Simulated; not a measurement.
# Does this entry for AgIO4 lie near equilibrium?

The cell is an entry of the Crystallography Open Database (COD), atoms as given.

Space group I4_1/a:1 (No. 88); a = 5.3790, c = 12.0370 Å.

| site | Wyckoff | site symmetry | x | y | z |
| --- | --- | --- | --- | --- | --- |
| Ag | 4b | -4.. | 0.0000 | 0.0000 | 0.5000 |
| I | 4a | -4.. | 0.0000 | 0.5000 | 0.2500 |
| O | 16f | 1 | 0.2000 | 0.3800 | 0.1750 |

One atom of each set is listed; the run and its k-mesh use a cell of 12 atoms with edges of 7.12, 7.12, 7.12 Å.

Method: Kohn–Sham DFT, PBE, plane waves and PAW, scalar-relativistic, 420 eV cutoff, Γ-centred 6×6×6 k-points, Fermi–Dirac smearing 0.02 eV.

Task: Do the atoms and the cell lie near the calculated equilibrium?

Result: No. The largest force is 19 eV/Å, on atom 5 (O: 1 I at 1.55 Å; also 2 Ag at 2.73–2.76 Å), and the pressure is 72.1 GPa. Such values can come from a cell under pressure, imprecise or misplaced coordinates, missing atoms or a wrong setting of the space group; the run alone doesn't tell which, and gradients calculated on this entry can't be taken for those of the compound at ambient conditions.

Run time: the run behind this (12 atoms in its input) took 35 s on one thread of Arm Neoverse V2, with a peak memory of 0.69 GiB. The command was `dft run input.yaml --threads 1 --pin off --max-ram 3072MiB --backend cpu --events-out ev --progress --plain --runs-dir out`. The host was shared, so the time is rough. The program was a development build.
